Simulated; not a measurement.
Input and command of a plane-wave DFT calculation:

```yaml
crystal:
  lattice:
    - [3.96034437, 0.0, 0.0]
    - [0.0, 3.96034437, 0.0]
    - [0.0, 0.0, 3.96034437]
  atoms:
    - { symbol: Ta, position: [0.5, 0.5, 0.5] }
    - { symbol: O, position: [0.0, 0.5, 0.5] }
    - { symbol: O, position: [0.5, 0.5, 0.0] }
    - { symbol: O, position: [0.5, 0.0, 0.5] }
basis:
  ecutwfc: 500
kpoints:
  mp_grid: { grid: [10, 10, 10] }
hamiltonian:
  xc: r2scan
scf:
  occupations: { method: gaussian, width: 0.1 }
  lower_state_search: "off"
output:
  forces: true
  stress: true
  eigenvalues: true
magnetization:
  spin_polarized: true
  initial_magnetization: 2.25
  spin_locking: { lock_magnetization: hard }
```

```bash
dft run input.yaml --threads 1 --pin off --max-ram 2560MiB --backend cpu --events-out ev --progress --plain --runs-dir out
```

Processor: Intel(R) Xeon(R) Platinum 8259CL CPU @ 2.50GHz (Skylake/Cascade Lake), 1 thread, on a host shared with other jobs.

How long does it run, and how much memory does it take?

About 29 s on 1 thread of Intel(R) Xeon(R) Platinum 8259CL CPU @ 2.50GHz (Skylake/Cascade Lake), on a shared host, peak memory 0.6 GiB. It solves 21 bands at 56 k points (the mesh reduced by symmetry) with about 1575 plane waves, in 14 SCF iterations.
